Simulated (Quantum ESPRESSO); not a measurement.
**LiGaH$_{4}$ (changed cell): field gradients at the nuclei**

```
GaLiH4
1.0
    3.24447    -3.49908     0.00000
    3.24447     3.49908     0.00000
    0.00000     0.00000     5.96790
Li Ga H
2 2 8
Cartesian
  3.24447  -0.49433   4.47592
  3.24447   0.49433   1.49197
  3.24447   2.26359   4.47592
  3.24447  -2.26359   1.49197
  3.24447   1.22816   3.24110
  3.24447  -1.22816   2.72680
  3.24447  -1.22816   0.25715
  3.24447   1.22816   5.71074
  5.18555  -0.34488   4.47592
  1.30340   0.34488   1.49197
  5.18555   0.34488   1.49197
  1.30340  -0.34488   4.47592
```
The cell was made here from a computed Materials Project entry: strained by -2 % along the third axis of the standard frame and by +1 % across it, atoms relaxed (PBE without dispersion, pw.x of a modified build of Quantum ESPRESSO, symmetry kept). The parent is LiGaH4 in Cmcm; whether this form has been observed was not checked. Stability against distortions was not tested.

Computed: field gradients by a PBE PAW density (pw.x of Quantum ESPRESSO, JTH datasets) with the all-electron reconstruction of Petrilli and co-workers, 30 Ha, k-mesh 5×5×4 through Γ.

```json
[
 {"site": "Li (atoms 1, 2)", "site symmetry": "m2m", "Vzz (a.u.)": "under 0.02", "η_Q": "–", "∣C_Q∣ (MHz)": "under 0.19 (⁷Li)"},
 {"site": "Ga (atoms 3, 4)", "site symmetry": "m2m", "Vzz (a.u.)": "0.482", "η_Q": "0.39", "∣C_Q∣ (MHz)": "19.4 (⁶⁹Ga)"},
 {"site": "H1 (atoms 5, 6, 7, 8)", "site symmetry": "m", "Vzz (a.u.)": "0.113", "η_Q": "0.17", "∣C_Q∣ (MHz)": "0.076 (²H)"},
 {"site": "H2 (atoms 9, 10, 11, 12)", "site symmetry": "m", "Vzz (a.u.)": "0.118", "η_Q": "0.09", "∣C_Q∣ (MHz)": "0.080 (²H)"}
]
```

Quadrupole moments taken as inputs (sizes, barn, from the tables of PySCF and pymatgen): ⁷Li 0.0401, ⁶⁹Ga 0.171, ²H 0.00286.

Convention: |Vzz| is the largest principal value, η_Q = (Vxx − Vyy)/Vzz, |C_Q| = |eQVzz/h|. Cores are frozen. Against all-electron runs on small test molecules, this scheme's |Vzz| missed by −8 % on Ga, −3 to +1 % on H. Static lattice: thermal averaging is not included.
